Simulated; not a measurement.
A starting guess for Sn:

```yaml
crystal:
  lattice:
    - [-2.91590, 2.91590, 1.59095]
    - [2.91590, -2.91590, 1.59095]
    - [2.91590, 2.91590, -1.59095]
  atoms:
    - { symbol: Sn, position: [0.75000, 0.25000, 0.50000] }
    - { symbol: Sn, position: [0.00000, 0.00000, 0.00000] }
```

Task: What pressure does r²SCAN (plane waves, PAW) find here?

Result: 1.1 GPa.

Task: Cell and atoms are relaxed under the start's symmetry. What changes?

Result: The volume grows by 1.9 % and the energy changes by -2 meV/atom; space group I4_1/amd. Structure at the end of this first relaxation, on a 12 × 12 × 12 k-mesh:
```yaml
crystal:
  lattice:
    - [-2.93743, 2.93743, 1.59792]
    - [2.93743, -2.93743, 1.59792]
    - [2.93743, 2.93743, -1.59792]
  atoms:
    - { symbol: Sn, position: [0.75000, 0.25000, 0.50000] }
    - { symbol: Sn, position: [0.00000, 0.00000, 0.00000] }
```

The cell was relaxed with r²SCAN under the symmetry of its start. Scalar-relativistic: spin–orbit coupling is off unless named, which matters more the heavier the elements.

Potentials: the later of the program's two PAW sets.
